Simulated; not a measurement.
## Fields on a plane of IrGe4 (space group P3_121)

```
IrGe4
1.0
    6.19945     0.00000     0.00000
   -3.09972     5.36888     0.00000
    0.00000     0.00000     7.79073
Ge Ir
12 3
Direct
  0.00000   0.61873   0.66667
  0.38127   0.38127   0.00000
  0.61873   0.00000   0.33333
  0.00000   0.08252   0.66667
  0.91748   0.91748   0.00000
  0.08252   0.00000   0.33333
  0.77927   0.26450   0.88524
  0.73550   0.51477   0.21857
  0.48523   0.22073   0.55190
  0.26450   0.77927   0.11476
  0.51477   0.73550   0.78143
  0.22073   0.48523   0.44810
  0.68463   0.68463   0.50000
  0.31537   0.00000   0.83333
  0.00000   0.31537   0.16667
```

The slice is a (1 -1 0 0) plane (indices of the conventional cell) through the point (0.000, 0.619, 0.667) (fractional), spanned by u = [110] and v = [001] in vectors of this cell: u (6.20 Å) and v (7.79 Å, at 90° to u). It covers one period; positions are fractions (u, v).

Atoms on it: Ge at (0.00, 0.00). Other atoms lie within 1 Å of the plane.

Method: PBEsol (plane waves to 420 eV, PAW, scalar-relativistic). k mesh 7×7×5. Inside the PAW spheres the values are not all-electron values, and peaks at nuclei hang on which shells count as valence. IrGe4 is run without spin polarisation. IrGe4 was relaxed with its symmetry unable to fall. Spin-orbit coupling is left out, though Ir is heavy. This structure of IrGe4 comes from the Materials Project and wasn't matched to a measured cell, so whether it has been observed is unchecked.

```
|xx.==+=-=+***++==-::=+=.x|
|x.-===::-+*++=====--=++=.|
|=====:..:=++=--====--+++=|
|+++=-.  .=++=--=++=-:=+++|
|+++-.   .=+++==+++=:.:-=+|
|--:.    .=******++-....:-|
|...     .-*#%###*=:     .|
|       ..-+#@@%#+:.      |
|     ....:=*#%#*-......  |
|    ..::.:-=***=:.::--:. |
|.  ..:-:::-====-::-=++=-:|
|:..:-===---------=++++++-|
|-::-=++++=----::-+++++++=|
|=--===++*+=-:..:=++++***+|
|+======++*=:. .:-++******|
|++==---=++=:   .-++*****+|
|++==-::==+=:    :=++****+|
|====-.:=++=:    .:=++++==|
|-===---=++=:    .:--===--|
|:-===++***+-:....:----::.|
|.:-++**##*+=-:----===-:. |
| .:+*#*++=====++======:. |
|  :=++=-===--+**+=====-. |
|  :-=--+*#*=-+#*+===+++: |
|..:-==*%@@@*==#*+===+**=:|
|--====#@xx@%+=**+==++#%*=|
|++*+==#@xxx%+=**++++#%@%*|
|++*#+=+%@x@#==+*+++*%@@#+|
|==+**==*%%#+-=====+#%@#+=|
|x.=*#+-=++=-==+=-:-+##*=.|
|xx.+**======***=-::-*++.x|
|xxx=+*+===+*#*++-:.-++=xx|
```
Scale: ten equal steps from 0.04 (start of ' ') to 0.71 (end of '@'), in the order ' .:-=+*#%@'. Values: electron localisation function (ELF). The map has 25 points along u (one character each, u = 0 at the left) and 32 along v (v = 0 in the bottom row). Points within 0.5 Å of a nucleus are blanked (x), as the pseudised field means little there.

| v \ u | 0.00 | 0.12 | 0.24 | 0.36 | 0.48 | 0.60 | 0.72 | 0.84 | 0.96 |
|---|---|---|---|---|---|---|---|---|---|
| 0.88 | -0.4 | -0.7 | -1.2 | -0.8 | 0.0 | 0.0 | -0.7 | -0.8 | -0.4 |
| 0.75 | -1.1 | -1.2 | -1.2 | -0.9 | -0.5 | -0.6 | -1.0 | -1.1 | -1.1 |
| 0.62 | -0.9 | -0.9 | -0.8 | -0.8 | -0.8 | -0.8 | -0.6 | -0.5 | -0.8 |
| 0.50 | -0.6 | -0.3 | 0.0 | -0.6 | -1.1 | -1.0 | -0.5 | -0.3 | -0.6 |
| 0.38 | -0.9 | -0.4 | -0.1 | -0.5 | -1.0 | -1.0 | -0.8 | -0.8 | -1.0 |
| 0.25 | -1.1 | -0.8 | -0.1 | 0.4 | -0.2 | -0.4 | -0.1 | -0.6 | -1.1 |
| 0.12 | -0.4 | -0.4 | 0.3 | 0.8 | 0.0 | -0.5 | -0.4 | -0.5 | -0.4 |
| 0.00 | 1.8 | 0.0 | -0.6 | -0.5 | -0.4 | -0.6 | -0.9 | -0.4 | 1.4 |

Values: log₁₀ of the valence density in e/Å³. The scale is logarithmic, as a density can span decades between atoms and voids.
